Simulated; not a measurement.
```yaml
crystal:
  lattice:
    - [-1.6602986681, 2.3644504975, 4.9808899882]
    - [1.6602986681, -2.3644504975, 4.9808899882]
    - [1.6602986681, 2.3644504975, -4.9808899882]
  atoms:
    - { symbol: Ac, position: [0.0, 0.0, 0.0] }
    - { symbol: Re, position: [0.64667, 0.64667, 0.0] }
    - { symbol: Re, position: [0.35333, 0.35333, 0.0] }
basis:
  ecutwfc: 600
  ecutrho_ratio: 5
kpoints:
  mp_grid: { grid: [8, 8, 8] }
hamiltonian:
  xc: pbesol
scf:
  occupations: { method: gaussian, width: 0.05 }
output:
  forces: true
  stress: true
  eigenvalues: true
```

Question: What does this input ask for?

Answer: It asks for a single-point calculation of AcRe2 with PBEsol (scalar-relativistic), a cutoff of 600 eV (density cutoff 5 times that), a Γ-centred 8×8×8 mesh and Gaussian smearing of 0.05 eV, without spin polarisation. Forces, stress and eigenvalues are wanted.

Question: How large is the problem?

Answer: 51 valence electrons, 2625 plane waves at Γ, 8 symmetry operations and 95 irreducible k-points; it took 8 SCF iterations in all.

This is a trial structure made by placing the elements on a prototype's sites, so it needn't be the stable form.

The PBEsol single point behind this (3 atoms in its input) took 6.4 s of wall time on 4 threads (processor not recorded). The program was a development build.
